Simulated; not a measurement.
# Does relaxation matter for the field gradients of MoS2 with an S vacancy?

Start: a supercell of MoS2 (space group P6_3/mmc) built from a structure deposited in the COD, with all atoms left at the host's positions.

Space group P3m1 (No. 156); a = 9.5070, c = 12.3240 Å, γ = 120.00°.

| site | Wyckoff | site symmetry | x | y | z |
| --- | --- | --- | --- | --- | --- |
| Mo1 | 1a | 3m. | 0.0000 | 0.0000 | 0.2500 |
| Mo2 | 6e | 1 | 0.0000 | 0.3333 | 0.2500 |
| Mo6 | 1b | 3m. | 0.3333 | 0.6667 | 0.2500 |
| Mo8 | 1c | 3m. | 0.6667 | 0.3333 | 0.2500 |
| Mo10 | 3d | .m. | 0.1111 | 0.8889 | 0.7500 |
| Mo12 | 3d | .m. | 0.1111 | 0.5556 | 0.7500 |
| Mo14 | 3d | .m. | 0.4444 | 0.2222 | 0.7500 |
| S19 | 6e | 1 | 0.0000 | 0.3333 | 0.6230 |
| S23 | 1b | 3m. | 0.3333 | 0.6667 | 0.6230 |
| S25 | 1c | 3m. | 0.6667 | 0.3333 | 0.6230 |
| S27 | 3d | .m. | 0.1111 | 0.8889 | 0.1230 |
| S29 | 3d | .m. | 0.1111 | 0.5556 | 0.1230 |
| S31 | 3d | .m. | 0.4444 | 0.2222 | 0.1230 |
| S36 | 1a | 3m. | 0.0000 | 0.0000 | 0.8770 |
| S37 | 6e | 1 | 0.0000 | 0.3333 | 0.8770 |
| S41 | 1b | 3m. | 0.3333 | 0.6667 | 0.8770 |
| S43 | 1c | 3m. | 0.6667 | 0.3333 | 0.8770 |
| S45 | 3d | .m. | 0.1111 | 0.8889 | 0.3770 |
| S47 | 3d | .m. | 0.1111 | 0.5556 | 0.3770 |
| S49 | 3d | .m. | 0.4444 | 0.2222 | 0.3770 |

One atom of each set is listed.

Method: Kohn–Sham DFT, PBE, plane waves and PAW, scalar-relativistic, 420 eV cutoff, Γ-centred 3×3×2 k-points, Fermi–Dirac smearing 0.01 eV, cell charge +2.

The largest force at the start is 0.90 eV/Å. Relaxing the ions at fixed cell moves them by 0.068 Å at most (atom 19, S) and 0.031 Å rms.

```
site  moved (Å)  first shell before    first shell after  V_zz before (10²¹ V/m²)  η before
 Mo6      0.007       6 S at 2.41 Å        6 S at 2.40 Å                    -6.50      0.00
Mo10      0.054       5 S at 2.41 Å   5 S at 2.37–2.40 Å                   -10.52      0.47
Mo12      0.023       6 S at 2.41 Å   6 S at 2.39–2.43 Å                    -6.11      0.11
Mo14      0.029       6 S at 2.41 Å   6 S at 2.39–2.41 Å                    -7.49      0.08
 S19      0.068      3 Mo at 2.41 Å  3 Mo at 2.39–2.43 Å                    -3.89      0.54
 S23      0.016      3 Mo at 2.41 Å       3 Mo at 2.40 Å                    -4.39      0.00
 S25      0.033      3 Mo at 2.41 Å       3 Mo at 2.41 Å                    -5.18      0.00
 S36      0.018      3 Mo at 2.41 Å       3 Mo at 2.37 Å                    -3.46      0.00
 S37      0.026      3 Mo at 2.41 Å  3 Mo at 2.38–2.41 Å                    -5.07      0.54
 S41      0.046      3 Mo at 2.41 Å       3 Mo at 2.39 Å                    -4.11      0.00
```

**Question.** How do the gradients change?

**Answer.** 

```json
{"site": "Mo6", "V_zz after": "-6.78", "η after": "0.00", "change of V_zz": "-0.28"}
{"site": "Mo10", "V_zz after": "-10.65", "η after": "0.43", "change of V_zz": "-0.13"}
{"site": "Mo12", "V_zz after": "-6.05", "η after": "0.10", "change of V_zz": "+0.06"}
{"site": "Mo14", "V_zz after": "-7.70", "η after": "0.03", "change of V_zz": "-0.21"}
{"site": "S19", "V_zz after": "-4.04", "η after": "0.48", "change of V_zz": "-0.15"}
{"site": "S23", "V_zz after": "-4.38", "η after": "0.00", "change of V_zz": "+0.01"}
{"site": "S25", "V_zz after": "-5.70", "η after": "0.00", "change of V_zz": "-0.52"}
{"site": "S36", "V_zz after": "-3.68", "η after": "0.00", "change of V_zz": "-0.22"}
{"site": "S37", "V_zz after": "-5.20", "η after": "0.40", "change of V_zz": "-0.13"}
{"site": "S41", "V_zz after": "-4.85", "η after": "0.00", "change of V_zz": "-0.74"}
```

The largest change of V_zz is on S41, from -4.11 to -4.85. In per cent, |V_zz| changes by -1 to +4 on Mo, 0 to +18 on S (all sites that start above 2). On Mo12 V_xx and V_yy change places (or their axes turn by over 50°), so the two values of η hide a larger change. The table leaves out 10 of the 20 sites, with |V_zz| up to 6.83; their tensors move by 0.26 at most along any direction. The statements above cover all sites. The host's own positions weren't relaxed first, so part of the change far from the defect can be the host's relaxation.

The run isn't spin-polarised, and a state with spin may lie lower. The defect repeats with the cell of 53 atoms, so it feels its images: sites between two images don't show the values beside a lone defect, and zeros or small values of η there can come from the images' arrangement. Mo and S carry a gradient in the pure host already, so the values there aren't the defect's effect alone. A uniform background compensates the cell's charge. The defect cell has no gap above 0.1 eV on its mesh, so the values can hang on the smearing and the k-mesh. Without spin–orbit coupling (the program notes it for Mo) the gradients can shift by some per cent, and by up to a factor of two, as the program warns.
Before: The neighbours have not yet relaxed around the defect (largest force 0.90 eV/Å), so a real crystal will differ.
After: The relaxation keeps the symmetry of the vacancy's site, so distortions that break it, Jahn–Teller ones too, aren't explored.

Of two timed runs behind this (inputs of 53 atoms), the shorter took 40 s of wall time and the longer 1.8 min, on 4 threads of AMD EPYC 9B45 (Zen 5). Launch command: `dft run input.yaml --threads 4 --pin off --max-ram 8192MiB --backend cpu --events-out ev --progress --plain --runs-dir out`. The machines were shared, so the times are rough. The program was a development build.
